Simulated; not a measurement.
In r²SCAN (plane waves, PAW), CdS in the rock salt structure (Fm-3m) relaxes to a = 5.453 Å. Cd has 6 nearest neighbours from 2.73 Å (octahedral); S has 6 nearest neighbours from 2.73 Å (octahedral). Its formation energy from the elements is -0.73 eV/atom, with no fitted shifts.

The Kohn–Sham gap is 0.75 eV (indirect). Electrons at the band edge weigh 0.19, 0.19, 0.40 mₑ (principal values).

The bulk modulus is 82.3 GPa. The relaxed-ion elastic constants in GPa are C11 = 137, C12 = 55.2, C44 = 37.3. The elastic constants imply a Debye temperature near 312 K.

This is a known high-pressure phase of the composition, computed here at zero pressure and temperature. The r²SCAN relaxation kept the symmetry of its start; its stability against distortions is not shown here. The references are the lowest solids computed at this level, not always the standard phases. Spin–orbit coupling is left out wherever it is not named.

Potentials: the later of the program's two PAW sets.
